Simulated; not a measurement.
## Stress against strain in TiRh₃

```xyz
4
Lattice="3.8220 0.0000 0.0000 0.0000 3.8220 0.0000 0.0000 0.0000 3.8220" Properties=species:S:1:pos:R:3 pbc="T T T"
Ti    0.0000    0.0000    0.0000
Rh    0.0000    1.9110    1.9110
Rh    1.9110    0.0000    1.9110
Rh    1.9110    1.9110    0.0000
```

Atom numbers follow the list: Ti1, Rh2, Rh3, Rh4.

The geometry is COD entry 1537861, unchecked; take it as a test cell.

Spin polarisation is left out, and whether a magnetic state lies lower isn't shown here.

The calculation used DFT, LDA, all-electron LAPW, scalar-relativistic.

The runs use a Γ-centred 10×10×10 k mesh, Fermi–Dirac smearing of 0.03 eV, basis error target 1 meV/atom, no spin polarisation.

The strain is applied along the Cartesian axes of the cell as listed (γ is the engineering shear, twice εxy = εyz = εzx). Fractional coordinates are held (clamped ions).

σ is the change of stress from the unstrained cell, whose pressure is -10.27 GPa (positive in compression); in σ tension is positive, so slopes are stress–strain coefficients at that pressure. In a metal the k mesh adds noise.

Only quantities that a quadratic follows smoothly over the whole series are listed; rougher ones are left out.

```
      γ  σxy (GPa)
-0.0200      -3.46
 0.0000       0.00
 0.0100       1.74
 0.0200       3.48
```

Question: Fit the series and read off the stiffness at zero strain.

Answer: Least-squares fits y = p0 + p1 x + p2 x² to the rows give σxy (GPa): p1 = 174, p2 = 23. So C44 (clamped ions) = 174 GPa.

Question: One run, at γ = -0.0100, is withheld. Predict its row.

Answer: The fits give -1.73; the run gave -1.74.

Run times: 5 timed runs behind this (inputs of 4 atoms) took 2.4 to 3 min of wall time each (median 2.8 min), on one thread of Arm Neoverse V1. Launch command: `dft run input.yaml --threads 1 --pin off --max-ram 4096MiB --backend cpu --events-out ev --progress --plain --runs-dir out`. The hosts were shared, so the times are rough. The program was a development build.
